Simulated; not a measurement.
# Heat capacity per volume for small, fast devices

The energy that a pulse needs to warm a small volume, and the thermal time constant, scale with heat capacity per volume.

The reference row is α-quartz SiO2. A cube of 10 nm edge is warmed by 100 K from 300 K, with the heat capacity held at its 300 K value. This makes the energy too low where the heat capacity is still far below the Dulong–Petit value, most of all for diamond, whose heat capacity climbs steeply on warming. All rows have a gap.

**Data**

Levels of theory: C_V, highest phonon, zero-point energy, vibrational entropy: r²SCAN, harmonic phonons over the whole zone; volume per atom: r²SCAN, relaxed cell. The D4 dispersion term is added in values of the rows Te, PtS2.

Model: share of the Dulong–Petit value = C_V/24.94; C per volume = C_V/(0.6022 V); energy = C per volume × edge³ × ΔT, with 1 nm³ = 10⁻²¹ cm³.

| crystal | C_V at 300 K (J/(K·mol of atoms)) | V (Å³/atom) | highest phonon (cm⁻¹) | zero-point energy (meV/atom) | vibrational entropy at 300 K (J/(K·mol of atoms)) | share of 3R (%) | C per volume (J/(K·cm³)) | energy (fJ) |
|---|---|---|---|---|---|---|---|---|
| diamond | 6.1 | 5.64 | 1345 | 183 | 2.3 | 24 | 1.796 | 0.18 |
| Te (trigonal Se type) | 24.5 | 34.90 | 157 | 16 | 49.8 | 98 | 1.166 | 0.12 |
| PtS2 (CdI2 type) | 21.8 | 18.94 | 371 | 47 | 25.3 | 87 | 1.911 | 0.19 |
| α-quartz SiO2, reference | 14.7 | 12.62 | 1242 | 105 | 13.9 | 59 | 1.934 | 0.19 |
| CdS (rock salt) | 23.8 | 20.27 | 278 | 26 | 38.4 | 95 | 1.950 | 0.20 |

Runs started from generated or typed cells of the structure named: diamond; Te; PtS2. No claim is made that these are known or stable phases: CdS (rock salt). Of the phases: diamond is metastable against graphite at zero pressure. Over 15 meV/atom above the lowest phase of their formula at hand: CdS (rock salt) (80 meV/atom, r²SCAN). Known as high-pressure phases, here at zero pressure: CdS (rock salt). Spin–orbit coupling is left out unless named.

**Worked example**

The steps for PtS2:

1. share of 3R: 100 × 21.8/24.94 = 87 %
2. heat capacity per volume: 21.8/(0.6022 × 18.94) = 1.911 J/(K·cm³)
3. energy: 1.911 × 10³ × 100 × 10⁻⁶ = 0.19 fJ

Arithmetic for α-quartz SiO2:

1. share of 3R: 100 × 14.7/24.94 = 59 %
2. heat capacity per volume: 14.7/(0.6022 × 12.62) = 1.934 J/(K·cm³)
3. energy: 1.934 × 10³ × 100 × 10⁻⁶ = 0.19 fJ

**Result**

By heat capacity per volume (lowest first): Te (1.166 ± 0.044), diamond (1.796 ± 0.067), PtS2 (1.911 ± 0.072) ≈ α-quartz SiO2 (1.934 ± 0.072) ≈ CdS (rock salt) (1.950 ± 0.073). The ± follows from allowances picked for this note (C_V 2 %, volume per atom 1 %, 3 % for the model), carried to first order and added in quadrature; ≈ joins neighbours closer than their two ± added in quadrature. On this figure 2 of 4 candidates lie clearly below the reference at 300 K. For diamond this doesn't carry over to the energy of the whole 100 K step, since its heat capacity rises well beyond the ± on the way.

**Caveats**

Constant-volume harmonic values; C_P is higher, by little in stiff crystals and by several percent in soft ones. Where several phases of a formula are at hand, those over 0.1 eV/atom above the lowest were not drawn (by r²SCAN where it compared them, else by the largest value; a layered or molecular lowest phase counts only with a dispersion term); other phases could lie lower still. The rows are a sample and no shortlist: familiar crystals first, some related and some not, whatever their agreement with measurement; tables with many equal figures were not kept. Limits of the draw: crystals with a gap; no unfamiliar magnets, and cubic perovskites only if shown or known to be stable. As a rule kept out of such tables: 4f compounds, open-shell compounds run without a Hubbard term, cells found unstable in the tests at hand, cells close to a higher symmetry, and runs set to a pressure or over 12 % in volume from the crystal's fullest run.
